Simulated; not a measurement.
Relaxed NaTaO₃ (cubic perovskite):

```yaml
crystal:
  lattice:
    - [7.82976, 0.00000, 0.00000]
    - [0.00000, 3.91488, 0.00000]
    - [0.00000, 0.00000, 3.91488]
  atoms:
    - { symbol: Na, position: [0.00000, 0.00000, 0.00000] }
    - { symbol: Na, position: [0.50000, 0.00000, 0.00000] }
    - { symbol: Ta, position: [0.25000, 0.50000, 0.50000] }
    - { symbol: Ta, position: [0.75000, 0.50000, 0.50000] }
    - { symbol: O, position: [0.25000, 0.00000, 0.50000] }
    - { symbol: O, position: [0.75000, 0.00000, 0.50000] }
    - { symbol: O, position: [0.00000, 0.50000, 0.50000] }
    - { symbol: O, position: [0.50000, 0.50000, 0.50000] }
    - { symbol: O, position: [0.25000, 0.50000, 0.00000] }
    - { symbol: O, position: [0.75000, 0.50000, 0.00000] }
```

The atoms are displaced by Q × the pattern below (from a DFPT mode at X = (0.5, 0.0, 0.0), largest move 1; Q in Å), at fixed cell. It is one choice among 2 degenerate patterns. (q is in reciprocal vectors of the primitive cell; the cell shown is doubled to hold the pattern.)

| atom | x | y | z |
|---|---|---|---|
| Ta3 | 0.000 | 0.000 | -1.000 |
| Ta4 | 0.000 | 0.000 | 1.000 |
| O5 | 0.000 | 0.000 | -0.863 |
| O6 | 0.000 | 0.000 | 0.863 |
| O9 | 0.000 | 0.000 | -0.603 |
| O10 | 0.000 | 0.000 | 0.603 |

Atoms not listed stay in place.

Computed with LDA (plane waves to 420 eV, PAW, scalar-relativistic). k mesh 5×9×9 (Γ-centred), Fermi-Dirac smearing 0.05 eV. The energy includes the smearing's −TS. NaTaO3 is run without spin polarisation. NaTaO3 was relaxed with its symmetry unable to fall. Spin-orbit coupling is left out, though Ta is heavy. The zero of ΔE is the undisplaced structure.

```csv
Q (Å),ΔE (meV/cell)
-0.1000,withheld
-0.0833,15.9
-0.0667,10.0
-0.0500,5.6
-0.0333,2.4
-0.0167,0.6
0.0000,0.0
0.0167,0.6
0.0333,2.4
0.0500,5.6
0.0667,10.0
0.0833,15.9
0.1000,withheld
```

Question: Fit an even polynomial form (powers 2, 4) to the given rows and predict ΔE at Q = -0.1000.

Answer: Least squares on the 11 given rows: ΔE = (2183)·Q² + (15530)·Q⁴, in meV/cell with Q in Å; root-mean-square residual 0.03 meV/cell. At -0.1000 the fit gives 23.4 meV/cell; the calculation gives 23.3 meV/cell, so the extrapolation is off by 0.1 (+0.4 %). The quadratic term alone would give 21.8 meV/cell.

(For displaced atoms, the force is minus the slope of the energy, and its curvature is a force constant, which sets phonon frequencies.)
